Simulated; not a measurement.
One crystal and one scan (energy over volume and axial ratio) at two levels, r2SCAN (plane waves to 500 eV, PAW, scalar-relativistic) and PBE (plane waves to 420 eV, PAW, scalar-relativistic), each from its own relaxed cell and on its own mesh. The cell shown is that of r2SCAN.

CsHgCl3 (cubic perovskite)

```yaml
crystal:
  lattice:
    - [5.32511, 0.00000, 0.00000]
    - [0.00000, 5.32511, 0.00000]
    - [0.00000, 0.00000, 5.32511]
  atoms:
    - { symbol: Cs, position: [0.00000, 0.00000, 0.00000] }
    - { symbol: Hg, position: [0.50000, 0.50000, 0.50000] }
    - { symbol: Cl, position: [0.00000, 0.50000, 0.50000] }
    - { symbol: Cl, position: [0.50000, 0.00000, 0.50000] }
    - { symbol: Cl, position: [0.50000, 0.50000, 0.00000] }
```

Two coordinates are scanned: the volume, and the ratio of the stretch along z (the conventional c axis) to the stretch across it. Atoms keep their fractional coordinates.

The energy includes the smearing's −TS. CsHgCl3 was relaxed with its symmetry unable to fall. Spin-orbit coupling is left out, though Hg is heavy. With partly filled bands, the response to shear is sensitive to the k mesh, so small differences along c/a are uncertain. Percentages come from the unrounded values. Both scans cover V/V₀ from 0.920 to 1.080 and (c/a)/(c/a)₀ from 0.960 to 1.040.

Results of r2SCAN:

- Lattice constant a (Å) = 5.325
- Shear modulus C′ = (C11 − C12)/2 (fit, atoms clamped) (GPa) = 15.7

Question: Estimate the PBE values.

Answer: 
```tsv
quantity	PBE	r2SCAN − PBE
Lattice constant a (Å)	5.397	-0.072 (-1.3 %)
Shear modulus C′ = (C11 − C12)/2 (fit, atoms clamped) (GPa)	11.8	+3.9 (+33 %)
```

r2SCAN gives the higher value for: shear modulus C′. r2SCAN gives the lower value for: lattice constant a. (r2SCAN) At this level the bands of CsHgCl3 touch or barely overlap. Neither level is exact: the differences show how much the result hangs on the functional.

(A scan under strain: stresses follow from slopes of the energy per volume, elastic moduli from its curvatures.)
